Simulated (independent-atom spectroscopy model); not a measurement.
Simulated ion backscattering from a thin film (Rutherford cross sections with L'Ecuyer screening, mean atomic weights, no energy loss or resonances); ideal resolution, and atoms about as light as the ion give no peak. Conditions: 2 MeV ⁴He ions, scattering angle 150°.

Q: Which composition gives this spectrum?

| energy (keV) | relative intensity |
| --- | --- |
| 1628 | 16.5 |
| 1799 | 56.0 |
| 1854 | 100.0 |

In this model the signal per atom, relative to the largest, is 0.165 for the peak at 1628, 0.560 for the peak at 1799, 1.00 for the peak at 1854.

A. PrGeAu
B. Pr₂GeAu
C. Pr₂GeAu₂
D. Pr₂Ge₂Au

A: A. Assignments: 1628 Ge, 1799 Pr, 1854 Au. Intensity over signal per atom gives Ge 16.5/0.165 ≈ 100, Pr 56.0/0.560 ≈ 100, Au 100.0/1.00 ≈ 100, in the ratio 1 : 1 : 1.
